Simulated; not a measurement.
The relaxed structure here is a generated cell of Mo: the first start was made by placing the elements on the sites of a structure type, and the end was not matched to a known phase here, so it may be hypothetical. Known forms of Mo include space group No. 229.

The end point of a relaxation of Mo. Space group Fddd (No. 70), AFLOW prototype A_oF8_70_a. The numbers are results of r2SCAN (plane waves to 500 eV, PAW, scalar-relativistic), not measurements.

```cif
data_Mo2
_chemical_formula_sum 'Mo2'
_space_group_name_H-M_alt 'P 1'
_space_group_IT_number 1
_cell_length_a 5.20369
_cell_length_b 4.63245
_cell_length_c 3.01734
_cell_angle_alpha 82.837
_cell_angle_beta 62.040
_cell_angle_gamma 35.122
loop_
_space_group_symop_operation_xyz
  'x, y, z'
loop_
_atom_site_label
_atom_site_type_symbol
_atom_site_fract_x
_atom_site_fract_y
_atom_site_fract_z
_atom_site_occupancy
Mo1 Mo 0.25000 0.25000 0.25000 1
Mo2 Mo 0.00000 0.00000 0.00000 1
```

| Item | Value |
|---|---|
| Volume per atom | 15.90 Å³ |
| Band gap | zero (metallic) |
| Density of states at the Fermi level | about 0.69 states/eV/atom (0.05 eV Fermi–Dirac broadening, 20×20×20 k-mesh) |
| Shortest distances | Mo–Mo 2.64 Å |
| k-mesh | 20×20×20 |

Band energies at high-symmetry points (eV from the Fermi level; labels of this space group; no spin-orbit coupling), from −5 eV up to 1.4 eV:

```
point                                       energies
-----  ---------------------------------------------
Γ                   -2.59 -2.39 -1.29 0.64 1.07 1.11
Y                -4.35 -4.35 -2.62 -2.62 -2.14 -2.14
T                              -3.57 -3.57 1.16 1.16
Z                  -2.27 -2.27 -1.44 -1.44 0.30 0.30
Σ0     -3.81 -3.64 -3.02 -2.90 -1.63 -0.94 0.76 1.11
U0     -3.81 -3.64 -3.02 -2.90 -1.63 -0.94 0.76 1.11
C0               -4.05 -4.05 -3.55 -3.55 -0.31 -0.31
A0               -4.05 -4.05 -3.55 -3.55 -0.31 -0.31
```

No spin polarisation in the result.

The run could not lose the symmetry of its start; a randomly shaken copy of 4 atoms returns to this structure.

All atoms sit on sites fixed by symmetry, so only the cell could relax.
